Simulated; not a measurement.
Single point with PBEsol, no spin polarisation. Cutoff 420 eV, PAW datasets, 8×8×8 Γ-centred k mesh, fermi-dirac filling (width 0.1 eV).

Computed maps in the lattice plane spanned by b (left to right, 4.04 Å, 12 points from zero) and c (bottom to top, 4.04 Å, 12 points from zero), 90° apart, at height 0.000 along a. The fields are smooth PAW ones with compensation charges, not the true ones near nuclei.

Valence density. Digits on a logarithmic scale: 0 up to 0.03 e/Å³, each further digit a factor of 1.6, 9 from 1.3 e/Å³ up:
```
999544444599
996445554469
554567776545
444689998644
345799999754
345799999754
345799999754
444689998644
554567776545
996445554469
999544444599
999543334599
```

ELF. Ten even steps from '0' (0.03) to '9' (0.73):
```
698012321089
982023232028
100233333200
012346764321
223366566332
232375257323
223366566332
012346764321
100233333200
982023232028
698012321089
069102220196
```

The cell is ScPd₃. Which atoms lie within 0.2 Å of this plane, and where (fractions of b and c)?

Pd at (0.50, 0.50), Sc at (0.00, 0.00). The whole cell:
```
CELL_PARAMETERS angstrom
4.03743 0.00000 0.00000
0.00000 4.03743 0.00000
0.00000 0.00000 4.03743
ATOMIC_POSITIONS crystal
Pd 0.00000 0.50000 0.50000
Pd 0.50000 0.00000 0.50000
Pd 0.50000 0.50000 0.00000
Sc 0.00000 0.00000 0.00000
```

Origin: a known structure type with other elements, at an estimated volume, so it need not be a known compound.

The run behind this (4 atoms in its input) took 16 s of wall time on one thread (processor not recorded). The program was a development build.
